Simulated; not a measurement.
Ca (fcc (Cu type)), relaxed and computed with several functionals (plane waves, PAW).

```
functional  a (Å)  B₀ by P(V) fit (GPa)  K_Hill (GPa)  G_Hill (GPa)  Θ_D (K)
----------  -----  --------------------  ------------  ------------  -------
LDA         5.336                  19.1          19.6           9.1      225
PBEsol      5.455                  17.9          18.1           9.0      227
r²SCAN          …                     …             …             …        …
```

Fill in the missing entries.


- r²SCAN, a (Å): 5.567
- r²SCAN, B₀ by P(V) fit (GPa): 17.9
- r²SCAN, K_Hill (GPa): 17.9
- r²SCAN, G_Hill (GPa): 9.3
- r²SCAN, Θ_D (K): 232

All cells were relaxed under the symmetry of their starts (and spin orders); stability against distortions was not tested throughout.

Potentials: the earlier of the program's two PAW sets. The files were generated under PBE; for other functionals the program regenerates the frozen cores, and for LDA and PBEsol the local potential too.

The program is a plane-wave DFT code.
